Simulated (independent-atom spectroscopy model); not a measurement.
Calculated: specular X-ray reflectivity by Parratt recursion with Névot-Croce roughness and Henke factors; no beam divergence or background; θ is the grazing angle of incidence, not 2θ. Photon energy 17479.3 eV (λ = 0.7093 Å).

Q: A film of ZrO₂ lies on Al₂O₃ (density 3.95 g/cm³, roughness 0.48 nm). What thickness, density and surface roughness give this curve?

| θ (°) | log₁₀ R |
| --- | --- |
| 0.06 | 0.00 |
| 0.07 | -0.01 |
| 0.08 | -0.01 |
| 0.09 | -0.01 |
| 0.1 | -0.01 |
| 0.11 | -0.01 |
| 0.12 | -0.01 |
| 0.13 | -0.02 |
| 0.14 | -0.04 |
| 0.15 | -0.21 |
| 0.16 | -0.96 |
| 0.17 | -0.78 |
| 0.18 | -1.22 |
| 0.19 | -1.54 |
| 0.2 | -1.35 |
| 0.21 | -1.46 |
| 0.22 | -1.84 |
| 0.23 | -2.05 |
| 0.24 | -1.88 |
| 0.25 | -1.87 |
| 0.26 | -2.10 |
| 0.27 | -2.44 |
| 0.28 | -2.44 |
| 0.29 | -2.28 |
| 0.3 | -2.31 |
| 0.31 | -2.54 |
| 0.32 | -2.85 |
| 0.33 | -2.83 |
| 0.34 | -2.67 |
| 0.35 | -2.67 |
| 0.36 | -2.86 |
| 0.37 | -3.17 |
| 0.38 | -3.23 |
| 0.39 | -3.05 |
| 0.4 | -2.99 |
| 0.41 | -3.12 |
| 0.42 | -3.42 |
| 0.43 | -3.61 |
| 0.44 | -3.44 |
| 0.45 | -3.31 |
| 0.46 | -3.37 |
| 0.47 | -3.60 |
| 0.48 | -3.91 |
| 0.49 | -3.86 |
| 0.5 | -3.66 |
| 0.51 | -3.62 |
| 0.52 | -3.77 |
| 0.53 | -4.10 |
| 0.54 | -4.27 |
| 0.55 | -4.06 |

A: The curve was made with thickness 35.4 nm, density 5.64 g/cm³ and roughness 0.7 nm. In a fit the fringe spacing fixes the thickness, the fringe contrast, and the critical angle where the film's is the higher one, the density, and the decay at high angle the roughness. Three successive clear minima on this grid, from 0.43° to 0.54°, give λ/(2Δsin θ) ≈ 37 nm without a refraction correction.
